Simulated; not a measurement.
AlIr (CsCl type)

```
AlIr
1.0
    5.93810     0.00000     0.00000
    0.00000     2.96905     0.00000
    0.00000     0.00000     2.96905
Al Ir
2 2
Direct
  0.00000   0.00000   0.00000
  0.50000   0.00000   0.00000
  0.25000   0.50000   0.50000
  0.75000   0.50000   0.50000
```

The atoms are displaced by Q × the pattern below (from a DFPT mode at X = (0.5, 0.0, 0.0), largest move 1; Q in Å), at fixed cell. It is one choice among 2 degenerate patterns. (q is in reciprocal vectors of the primitive cell; the cell shown is doubled to hold the pattern.)

```tsv
atom	x	y	z
Ir3	0.000	0.000	1.000
Ir4	0.000	0.000	-1.000
```

Atoms not listed stay in place.

These are LDA (plane waves to 420 eV, PAW, scalar-relativistic) values and carry that method's errors. k mesh 8×16×16 (Γ-centred), Fermi-Dirac smearing 0.05 eV. With partly filled bands, energies and forces of such displacements shift with the k mesh and the smearing. AlIr is run without spin polarisation. AlIr was relaxed with its symmetry unable to fall. Spin-orbit coupling is left out, though Ir is heavy. This structure of AlIr comes from the Materials Project and wasn't matched to a measured cell, so whether it has been observed is unchecked.

At one point of the scan the forces (eV/Å) are:

```
atom     Fx     Fy      Fz
----  -----  -----  ------
Al1   0.000  0.000   0.000
Al2   0.000  0.000   0.000
Ir3   0.000  0.000   1.226
Ir4   0.000  0.000  -1.226
```

Q: Which point is it?
(A) Q = -0.233 Å
(B) Q = -0.140 Å
(C) Q = -0.187 Å
(D) Q = -0.280 Å

A: B, Q = -0.140 Å

(For displaced atoms, the force is minus the slope of the energy, and its curvature is a force constant, which sets phonon frequencies.)
